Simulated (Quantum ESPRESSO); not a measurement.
Field gradients of BaBrF from the PAW reconstruction of the field gradient on a scalar-relativistic PBE ground state (a modified build of Quantum ESPRESSO, JTH datasets). The input of pw.x:

```
&CONTROL
  calculation = 'scf'
  prefix = 'x'
  pseudo_dir = './pseudo'
  outdir = './out'
  tprnfor = .true.
/
&SYSTEM
  ibrav = 0
  nat = 6
  ntyp = 3
  ecutwfc = 45
  ecutrho = 180
  occupations = 'fixed'
  nbnd = 28
/
&ELECTRONS
  conv_thr = 1e-11
/
ATOMIC_SPECIES
Ba 137.327 Ba.GGA_PBE-JTH.UPF
Br 79.904 Br.GGA_PBE-JTH.UPF
F 18.998 F.GGA_PBE-JTH.UPF
CELL_PARAMETERS angstrom
    4.539920000000     0.000000000000     0.000000000000
    0.000000000000     4.539920000000     0.000000000000
    0.000000000000     0.000000000000     7.495390000000
ATOMIC_POSITIONS crystal
Ba     0.000000000000     0.500000000000     0.813716613572
Ba     0.500000000000     0.000000000000     0.186283386428
Br     0.500000000000     0.000000000000     0.649610000000
Br     0.000000000000     0.500000000000     0.350390000000
F      0.500000000000     0.500000000000    -0.000000000000
F      0.000000000000     0.000000000000    -0.000000000000
K_POINTS automatic
5 5 3 0 0 0
```
The cell was made here from a computed Materials Project entry: Ba1 and its equivalents moved by 0.04 Å along (0.00, 0.00, 1.00), space group kept. The parent is BaBrF in P4/nmm; whether this form has been observed was not checked. Stability against distortions was not tested.

Vzz is the sum of three terms, each taken along its main axis: the smooth valence density, the ions (nucleus and frozen core) with the augmentation charges of all other spheres, and the all-electron minus smooth density in the atom's own sphere. The split hangs on the datasets.  Cores are frozen. Against all-electron runs on small test molecules, this scheme's |Vzz| missed by −5 % on Br, −6 to +4 % (−29 % in KF) on F. Ba had no test against all-electron runs. Spin–orbit coupling is left out, a limit on Ba.

```json
[
 {"site": "Ba (atoms 1, 2)", "smooth valence density": "0.063", "ions and other spheres": "-0.059", "own sphere": "?", "Vzz (a.u.)": "?"},
 {"site": "Br (atoms 3, 4)", "smooth valence density": "-0.073", "ions and other spheres": "0.071", "own sphere": "?", "Vzz (a.u.)": "?"},
 {"site": "F (atoms 5, 6)", "smooth valence density": "0.152", "ions and other spheres": "-0.161", "own sphere": "?", "Vzz (a.u.)": "?"}
]
```

Question: Some entries are withheld; supply them.

Answer: 
- Ba (atoms 1, 2), own sphere: 0.389
- Ba (atoms 1, 2), Vzz (a.u.): 0.392
- Br (atoms 3, 4), own sphere: -0.109
- Br (atoms 3, 4), Vzz (a.u.): -0.112
- F (atoms 5, 6), own sphere: -0.042
- F (atoms 5, 6), Vzz (a.u.): -0.051
